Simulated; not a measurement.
Be$_{2}$C:
```xyz
3
Lattice="0.0000 2.1605 2.1605 2.1605 0.0000 2.1605 2.1605 2.1605 0.0000" Properties=species:S:1:pos:R:3 pbc="T T T"
Be     1.0802     1.0802     1.0802
Be     3.2407     3.2407     3.2407
C      0.0000     0.0000     0.0000
```

Relaxed with r²SCAN. Special points in fractions of this cell's reciprocal vectors: Γ (0.000, 0.000, 0.000); X (0.500, 0.000, 0.500); U (0.625, 0.250, 0.625); K (0.375, 0.375, 0.750); L (0.500, 0.500, 0.500); W (0.500, 0.250, 0.750).

List the band energies nearest the valence-band maximum at these points for r²SCAN in a plane-wave PAW code.

In eV from the valence-band maximum; about four levels below and three above (degenerate sets whole), none deeper than 8.9 eV; … stands for higher levels left out; points with the same levels are listed once.

```json
[
 {"k": "Γ", "below": "0.00 0.00 0.00", "above": "4.65 4.65 4.65"},
 {"k": "X", "below": "-7.15 -4.92 -4.92", "above": "1.53 6.21 …"},
 {"k": "U", "below": "-7.11 -6.62 -4.15", "above": "3.74 8.98 12.56"},
 {"k": "L", "below": "-1.91 -1.91", "above": "5.56 5.56 7.62"},
 {"k": "W", "below": "-6.44 -6.20 -6.20", "above": "6.30 8.88 …"}
]
```

Space group Fm-3m (fluorite or antifluorite type). The cell was relaxed with r²SCAN under the symmetry of its start; phonons on a q-mesh show no instability.

Potentials: the later of the program's two PAW sets.
